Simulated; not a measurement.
Total density of states per atom from the unnamed program at the PBEsol level (PAW), in 0.25 eV bins, energy from the Fermi level:

(E (eV), states/eV/atom): (-7.85, 0.06); (-7.60, 0.08); (-7.35, 0.11); (-7.10, 0.13); (-6.85, 0.16); (-6.60, 0.25); (-6.35, 0.50); (-6.10, 0.74); (-5.85, 1.24); (-5.60, 1.94); (-5.35, 2.34); (-5.10, 1.82); (-4.85, 2.29); (-4.60, 2.17); (-4.35, 1.64); (-4.10, 1.85); (-3.85, 1.01); (-3.60, 1.15); (-3.35, 1.67); (-3.10, 1.75); (-2.85, 0.99); (-2.60, 0.12); (-2.35, 0.45); (-2.10, 0.57); (-1.85, 0.54); (-1.60, 0.59); (-1.35, 0.73); (-1.10, 0.78); (-0.85, 0.85); (-0.60, 0.80); (-0.35, 1.18); (-0.10, 1.61); (0.15, 1.78); (0.40, 1.94); (0.65, 1.65); (0.90, 1.55); (1.15, 1.32); (1.40, 1.22); (1.65, 0.66); (1.90, 0.44); (2.15, 0.43); (2.40, 0.41); (2.65, 0.49); (2.90, 0.50); (3.15, 0.44); (3.40, 0.39); (3.65, 0.30); (3.90, 0.24); (4.15, 0.23); (4.40, 0.21); (4.65, 0.18)

### Question
Which of these materials gives this?
A. MoRu, rock salt
B. BP, rock salt
C. MoPt, rock salt
D. MoN2, R3m (Mo on 3a, N on 3a, N on 3a)

### Answer
C, MoPt, rock salt. Within 0.5 eV of the Fermi level: Mo 4d 76 %, Pt 5d 17 %. Projections are on Löwdin-orthogonalised atomic valence shells; empty p or d shells of many metals are not among them.

Space group Fm-3m (rock salt). The start of the workflow was typed in or built on a structure type; neither database checked (COD, Materials Project) lists it. Its standing as an ambient phase is unchecked. The cell was relaxed with PBEsol under the symmetry of its start; of distortions, only those at the zone centre were tested. The run is not spin-polarised. Its formation energy is positive at this level, so the cell may be metastable or incomplete. Spin–orbit coupling is left out wherever it is not named.

Potentials: the earlier of the program's two PAW sets. The files were generated under PBE; for other functionals the program regenerates the frozen cores, and for LDA and PBEsol the local potential too.
